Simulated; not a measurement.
Relaxed SnS2 (CdI2 type):

```xyz
3
Lattice="3.6609 0.0000 0.0000 -1.8304 3.1704 0.0000 0.0000 0.0000 5.9642" Properties=species:S:1:pos:R:3 pbc="T T T"
Sn     0.0000     0.0000     0.0000
S      0.0000     2.1136     1.4645
S      1.8304     1.0568     4.4997
```

In this cell atom 1 (Sn, nearest neighbour S at 2.571 Å; its periodic images, 3.7 Å or more away, move with it) is moved by s towards the nearest neighbour, unit vector (0.712, 0.411, -0.570); all other atoms and the cell stay fixed.

These are r2SCAN+rVV10 (plane waves to 500 eV, PAW, scalar-relativistic) values and carry that method's errors. k mesh 8×8×5 (Γ-centred), Fermi-Dirac smearing 0.05 eV. The energy includes the smearing's −TS. SnS2 was relaxed with its symmetry unable to fall. The zero of ΔE is the undisplaced structure.

Q: What ΔE (meV/cell) does the calculation give at s (Å) = -0.208, -0.104, -0.052, 0.208, 0.260?

A: 
| s (Å) | ΔE (meV/cell) |
|---|---|
| -0.208 | 238 |
| -0.104 | 57 |
| -0.052 | 14 |
| 0.208 | 238 |
| 0.260 | 385 |

(For displaced atoms, the force is minus the slope of the energy, and its curvature is a force constant, which sets phonon frequencies.)
